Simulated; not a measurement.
ZnF2 (rutile), relaxed and computed with several functionals (plane waves, PAW).

```tsv
functional	a (Å)	c (Å)	V (Å³/atom)	gap (eV)	B₀ by P(V) fit (GPa)
PBE	4.801	3.175	12.20	3.52	89.1
PBEsol	?	?	?	?	?
LDA	4.630	3.088	11.03	3.45	125
HSE06	4.741	3.142	11.77	6.10	102
r²SCAN	4.703	3.128	11.53	4.28	114
```

Q: Complete the blanks.

A: 
- PBEsol, a (Å): 4.717
- PBEsol, c (Å): 3.129
- PBEsol, V (Å³/atom): 11.60
- PBEsol, gap (eV): 3.45
- PBEsol, B₀ by P(V) fit (GPa): 105

All cells were relaxed under the symmetry of their starts (and spin orders); stability against distortions was not tested throughout.

Potentials: the later of the program's two PAW sets.

The program is a plane-wave DFT code.
